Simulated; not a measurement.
Co (fcc (Cu type)), relaxed with PBEsol (plane waves, PAW): a = 3.4679 Å, b = 3.4679 Å, c = 3.4679 Å, α = 90.00°, β = 90.00°, γ = 90.00°.

| Property | Result |
|---|---|
| spin order and moments (μB) | ferromagnetic; net 1.62 per atom; largest site about 1.7 |

The same phase is relaxed and computed with LDA in the same code. What are the cell and these values now?

a = b = c = 3.427 Å, α = β = γ = 90.00°.

* **spin order and moments (μB)**: ferromagnetic; net 1.56 per atom; largest site about 1.6

Spin orders computed, not proven ground states: Co, fcc (Cu type) with PBEsol ferromagnetic; Co, fcc (Cu type) with LDA ferromagnetic. Not the usual ambient phase: Co, fcc (Cu type). All cells were relaxed under the symmetry of their starts (and spin orders); stability against distortions was not tested throughout.

Potentials: the later of the program's two PAW sets.

The program is a plane-wave DFT code.
